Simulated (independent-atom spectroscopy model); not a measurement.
**X-ray reflectivity of W / La / TaN / WSe₂ / MgO**

Calculated: specular X-ray reflectivity by Parratt recursion with Névot-Croce roughness and Henke factors; no beam divergence or background; θ is the grazing angle of incidence, not 2θ. Photon energy 10000 eV; layers from the top.

```csv
layer,density (g/cm³),thickness (nm),roughness of its top (nm)
W,19.06,7.95,0.87
La,6.06,17.7,0.4
TaN,13.92,27.4,0.22
WSe₂,8.34,21.2,0.67
MgO,3.58,substrate,0.47
```

(θ (°), log₁₀ R): (0.060, -0.01), (0.070, -0.01), (0.080, -0.01), (0.090, -0.01), (0.100, -0.01), (0.110, -0.02), (0.120, -0.02), (0.130, -0.02), (0.140, -0.02), (0.150, -0.02), (0.160, -0.03), (0.170, -0.03), (0.180, -0.03), (0.190, -0.03), (0.200, -0.03), (0.210, -0.04), (0.220, -0.04), (0.230, -0.04), (0.240, -0.04), (0.250, -0.05), (0.260, -0.05), (0.270, -0.06), (0.280, -0.07), (0.290, -0.08), (0.300, -0.08), (0.310, -0.08), (0.320, -0.08), (0.330, -0.09), (0.340, -0.11), (0.350, -0.13), (0.360, -0.18), (0.370, -0.22), (0.380, -0.22), (0.390, -0.21), (0.400, -0.21), (0.410, -0.22), (0.420, -0.25), (0.430, -0.29), (0.440, -0.36), (0.450, -0.42)

The reflectivity stays below one half from 0.44° on. Away from its ends the grid shows no minima deeper than 0.02 in log₁₀ R, and log₁₀ R is -0.4 at 0.45°.
